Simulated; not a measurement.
A starting guess for NbAs:

```xyz
2
Lattice="3.1835 0.0000 0.0000 0.0000 3.1835 0.0000 0.0000 0.0000 3.1835" Properties=species:S:1:pos:R:3 pbc="T T T"
Nb     0.0000     0.0000     0.0000
As     1.5917     1.5917     1.5917
```

**Question.** What pressure does the unnamed program at the PBE level (PAW) find here?

**Answer.** 5.7 GPa.

**Question.** Cell and atoms are relaxed under the start's symmetry. What changes?

**Answer.** The volume grows by 3.2 % and the energy changes by -9 meV/atom; space group Pm-3m. Structure at the end of this first relaxation, on a coarse k-mesh:
```xyz
2
Lattice="3.2175 0.0000 0.0000 0.0000 3.2175 0.0000 0.0000 0.0000 3.2175" Properties=species:S:1:pos:R:3 pbc="T T T"
Nb     0.0000     0.0000     0.0000
As     1.6087     1.6087     1.6087
```

The cell is a constructed one: a structure type filled with these elements; neither database checked (COD, Materials Project) lists it. COD files the formula under space group No. 109, so this cell is another polymorph or a model. Whether it is the stable phase at ambient conditions was not checked. Symmetry was held in the PBE relaxation; whether a distortion lowers the energy is not shown. No spin polarisation was allowed.

Potentials: the later of the program's two PAW sets.
